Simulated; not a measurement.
Task: IrW in space group Pmma (No. 51; Ir on 2f, W on 2e) is relaxed with PBE in a plane-wave PAW code. What lattice parameters of the conventional cell result?

Result: a = 4.480 Å, b = 2.785 Å, c = 4.857 Å.

Task: Give the free coordinates with the occupied sites.

Result: In one choice of origin and axes:

| atom | site | symmetry | x | y | z |
|---|---|---|---|---|---|
| Ir | 2f | mm2 | 0.2500 | 0.5000 | 0.6767 |
| W | 2e | mm2 | 0.2500 | 0.0000 | 0.1725 |

The workflow started from an entry of the Crystallography Open Database (COD). Its standing as an ambient phase is unchecked. The cell was relaxed with PBE under the symmetry of its start; whether a distortion lowers the energy is not shown. The run is not spin-polarised. Axis ratios of metals converge slowly with the k-mesh, so a and c are less sure than the volume. Spin–orbit coupling is left out wherever it is not named.

Potentials: the later of the program's two PAW sets.
